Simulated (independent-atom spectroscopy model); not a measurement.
Electron-excited X-ray lines of Li₂Mn₃TeO₈

Material: Li₂Mn₃TeO₈, density 4.575 g/cm³ (from a DFT-relaxed cell). Calculated thin-foil intensities (RBEB ionisation, xraylib yields and rates) for an ideal detector. Only a fixed set of main lines is modelled (Kα, Kβ; from Sc Lℓ, Lη, Lα, Lβ1-4,6,15, Lγ1-3; from Gd Mα and Mβ, which are rough), and Siegbahn partners within 80 eV are merged at their weighted mean. Lines under 0.5 % are left out.

Conditions: 200 keV beam, spectrum up to 10 keV.

```
energy (keV)  assignment  relative intensity
       0.525     O Kα1,2               100.0
       0.556       Mn Lℓ                 6.3
       0.568       Mn Lη                 1.8
       0.637    Mn Lα1,2                47.5
       0.648      Mn Lβ1                14.7
       0.720    Mn Lβ3,4                 2.9
       3.335       Te Lℓ                0.84
       3.768    Te Lα1,2                22.4
       4.029      Te Lβ1                10.1
       4.101    Te Lβ3,4                 4.1
       4.302   Te Lβ2,15                 3.0
       4.572      Te Lγ1                 1.4
       4.829    Te Lγ2,3                0.86
       5.895    Mn Kα1,2                75.1
       6.490    Mn Kβ1,3                10.1
```

No peak is listed for Li: its lines are not excited, lie outside the range or fall under the cut.
